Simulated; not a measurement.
A run. Input:

Input:
```yaml
crystal:
  lattice:
    - [2.4556770597, 0.0, 0.0]
    - [-1.2278385299, 2.1266787172, 0.0]
    - [0.0, 0.0, 3.7699414338]
  atoms:
    - { symbol: C, position: [0.3333333333, 0.6666666667, 0.0] }
    - { symbol: C, position: [0.6666666667, 0.3333333333, 0.0] }
kpoints:
  mp_grid: { grid: [19, 19, 11] }
  band_path:
    path:
      - [[0.0, 0.0, 0.0], [0.5, 0.0, 0.0], [0.3333333333, 0.3333333333, 0.0], [0.0, 0.0, 0.0], [0.0, 0.0, 0.5], [0.5, 0.0, 0.5], [0.3333333333, 0.3333333333, 0.5], [0.0, 0.0, 0.5]]  # Γ-M-K-Γ-A-L-H-A
      - [[0.5, 0.0, 0.5], [0.5, 0.0, 0.0]]  # L-M
      - [[0.3333333333, 0.3333333333, 0.5], [0.3333333333, 0.3333333333, 0.0]]  # H-K
    npoints: 12
hamiltonian:
  xc: r2scan
  pseudopotentials: { kind: paw }
scf:
  n_extra_bands: 8
  convergence: { dr2_threshold: 0.0000000001 }
  occupations: { method: gaussian, width: 0.05 }
checkpoint: { write: metal.run }
output:
  forces: true
  stress: true
  eigenvalues: true
  cutoff_correction: 700 eV
  dos:
    e_range: [-15.0, 12.0]
    de: 0.05
    nscf_kmesh: { grid: [29, 29, 17] }
    projected: { site_lists: { cell: [C] } }
```

Output (shortened):

```
Pseudopotential: C, paw, valence charge 4
Functional definition: r2SCAN
Crystal: 2 atoms, lattice volume = 19.688 Å³
Basis set: ecut = 500 eV, 523 PW (Γ), exchange–correlation on 72×72×120 points (64 copies of the dense FFT grid, shifted against one another)
Bands: 12, of which v1, the nominal top of the filled ones, is band 4 counted from 1 (3 counted from 0)
Symmetry: 24 space group operations
Space group: P6/mmm (ITA 191), of the structure as read, at distance tolerance 2.7e-5 Å
k-points: 240 of 3971
SCF iter   1: F=—  HF=-503.287452 eV  |F-HF|=—  |Δ(HF+E_count)|=         —  Δρ=7.38e-3  dr2=3.12e-3  dr2_τ=4.15e-1  ethr=1.77e-3  ⟨swp⟩=6.4  Hψ=17818  notcnv=0  defer=148
preconditioner: auto → none
SCF iter   2: F=—  HF=-503.325669 eV  |F-HF|=—  |Δ(HF+E_count)|=   3.82e-2  Δρ=4.70e-3  dr2=1.26e-3  dr2_τ=5.45e-5  ethr=3.90e-5  ⟨swp⟩=2.0  Hψ=7061  notcnv=0  defer=619
SCF iter   3: F=—  HF=-503.325827 eV  |F-HF|=—  |Δ(HF+E_count)|=   1.57e-4  Δρ=1.67e-3  dr2=2.62e-4  dr2_τ=3.16e-5  ethr=1.58e-5  ⟨swp⟩=2.7  Hψ=3387  notcnv=0  defer=619
SCF iter   4: F=—  HF=-503.325776 eV  |F-HF|=—  |Δ(HF+E_count)|=   5.09e-5  Δρ=5.64e-4  dr2=2.80e-5  dr2_τ=1.26e-6  ethr=3.28e-6  ⟨swp⟩=1.3  Hψ=2396  notcnv=0  defer=619
SCF iter   5: F=—  HF=-503.325772 eV  |F-HF|=—  |Δ(HF+E_count)|=   3.82e-6  Δρ=1.69e-5  dr2=1.91e-8  dr2_τ=1.22e-8  ethr=3.50e-7  ⟨swp⟩=2.0  Hψ=3191  notcnv=0  defer=619
SCF iter   6: F=—  HF=-503.325773 eV  |F-HF|=—  |Δ(HF+E_count)|=   5.44e-7  Δρ=1.40e-6  dr2=2.33e-10  dr2_τ=6.60e-11  ethr=2.39e-10  ⟨swp⟩=2.3  Hψ=3208  notcnv=0  defer=619
SCF iter   7: F=-503.325773 eV  HF=-503.325773 eV  |F-HF|=2.67e-12  |Δ(HF+E_count)|=  3.37e-10  Δρ=7.88e-7  dr2=4.77e-11  dr2_τ=5.02e-12  ethr=1.25e-12  ⟨swp⟩=9.1  Hψ=12486  notcnv=0
SCF 1 converged in 7 iterations: F = -503.325773 eV  dr2 = 4.77e-11
NSCF: frozen V_eff on 111 k-points
NSCF: frozen V_eff on 765 k-points
SCF converged after 7 iterations
Free energy (F): -503.325773 eV
Harris-Foulkes:  -503.325773 eV  (|F-HF|=2.67e-12)
Internal energy: -503.325773 eV  (E = F + TS)
E sigma→0 (E₀):  -503.325773 eV
Estimated correction to a cutoff of 700 eV: -0.004820 eV
Fermi energy:    5.830919 eV
--- Per-component energies (eV) ---
  E_band       = -31.790449
  E_kinetic    = 181.735084
  E_local      = -371.714119  (includes V_loc(G=0)·N_el)
  E_nonlocal   = 53.903463
  E_hartree    = 120.621982
  E_xc         = -94.399886
  E_vxc        = -130.806316  (∫ρ·V_xc dr)
  E_paw        = -201.761034  (= ΣΔE_a)
  E_vpaw       = -13.511603  (= ΣTr[D̂ρ^β])
  E_aug_tail   = 0.000010  (compensation charges beyond the density's cutoff)
  E_vtau       = 7.358999  (kinetic-family band-sum trace: ∫τ·v_τ [+ j·A + Jᵃ·Aᵃ] dr)
  E_ewald      = -191.661726
  E_core_change = -0.049547  (= ΣΔE_core)
  E_smearing   =  0.000000  (= −TS)
  E_closure    = 0.000000  (closes the sum)
  Σ components = -503.325773   (vs F -503.325773, Δ=0.00e0)
  [band-id]    e_kinetic+e_local+e_nonlocal+2·e_hartree+e_vxc+e_vpaw+e_augmentation_tail+e_vtau = -31.790517   (vs E_band -31.790449, Δ=-6.86e-5)
--- Forces (eV/Å), atoms counted from 1 ---
  atom   1  C      0.00000000     0.00000000     0.00000000
  atom   2  C      0.00000000     0.00000000     0.00000000
  max |Σ_I F_I| component: 3.70e-17 eV/Å
--- Stress (GPa, compression-positive) ---
        0.008103       0.000000       0.000000
        0.000000       0.008103       0.000000
        0.000000       0.000000       0.004583
  P = ⅓ Tr σ = 0.0069 GPa (0.069 kbar)
--- Band table (eV; the first three rows and the last of 240) ---
  k-point 0: bands = ["-15.1116", "-1.7761", "2.5539", "2.5539", "9.3502", "14.5464", "14.5464", "18.4098", "18.9419", "28.3330", "29.3802", "36.4171"]
  k-point 1: bands = ["-15.1028", "-1.8738", "2.5547", "2.5547", "9.6336", "14.5493", "14.5493", "18.3922", "18.9588", "27.5877", "29.4243", "36.1487"]
  k-point 2: bands = ["-15.0792", "-2.1232", "2.5569", "2.5569", "10.4312", "14.5572", "14.5572", "18.3494", "18.9994", "25.8347", "29.5233", "35.5767"]
  k-point 239: bands = ["-8.1661", "-7.2948", "-5.2289", "4.9245", "6.0473", "15.5985", "20.7810", "21.1575", "23.2912", "23.8997", "24.6766", "31.5279"]
```

Cost: roughly 23 core-seconds on shared cores.

The first step of the workflow began from a Materials Project structure, measured or hypothetical; the Crystallography Open Database copy checked does not list it. It is not the phase usual at ambient conditions (space group No. 194, 227). The cell was relaxed with r²SCAN under the symmetry of its start; whether a distortion lowers the energy is not shown. A crystal of weakly bound layers computed without a dispersion correction: the cell and the soft elastic constants depend strongly on that.

Potentials: the later of the program's two PAW sets.

The program is a plane-wave DFT code.
